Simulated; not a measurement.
K2HfF6 in space group Fm-3m (No. 225; K on 8c, Hf on 4a, F on 24e) at seven volumes, the unnamed program at the LDA level (PAW), atoms relaxed at each in a fixed cubic cell. One row is withheld.

```json
[
 {"V (Å³/atom)": "13.919", "P (GPa)": "3.08", "gap on the k-mesh (eV)": "7.66"},
 {"V (Å³/atom)": "14.378", "P (GPa)": "1.81", "gap on the k-mesh (eV)": "7.53"},
 {"V (Å³/atom)": "14.837", "P (GPa)": "0.81", "gap on the k-mesh (eV)": "7.41"},
 {"V (Å³/atom)": "15.296", "P (GPa)": "0.00", "gap on the k-mesh (eV)": "7.29"},
 {"V (Å³/atom)": "15.755", "P (GPa)": "-0.64", "gap on the k-mesh (eV)": "7.18"},
 {"V (Å³/atom)": "16.214", "P (GPa)": "-1.16", "gap on the k-mesh (eV)": "7.07"},
 {"V (Å³/atom)": "16.673", "P (GPa)": "?", "gap on the k-mesh (eV)": "?"}
]
```

Fit the shown pressures and predict the withheld one.

P = (3/2)B₀(x^(7/2) − x^(5/2))[1 + (3/4)(B′ − 4)(x − 1)] with x = (V₀/V)^(2/3). Least squares on the six rows gives V₀ = 15.296 Å³/atom, B₀ = 24.0 GPa, B′ = 6.55. At V = 16.673, x = 0.9442 and P = -1.56 GPa. The run itself gave -1.57 GPa.

Do the same for the gap.

A parabola in y = ln(V/V₀) gives E_g = 7.29 + (-3.8)y + (1)y² eV; at y = 0.0862 that is 6.97 eV. The run gave 6.97 eV.

The workflow started from a Materials Project entry (that database holds measured and hypothetical structures alike); the Crystallography Open Database copy checked does not list it. Its standing as an ambient phase is unchecked. Symmetry was held in the LDA relaxation. At this level the phase is dynamically unstable (imaginary phonons). The run is not spin-polarised. Scalar-relativistic: spin–orbit coupling is off unless named, which matters more the heavier the elements.

Potentials: the later of the program's two PAW sets.
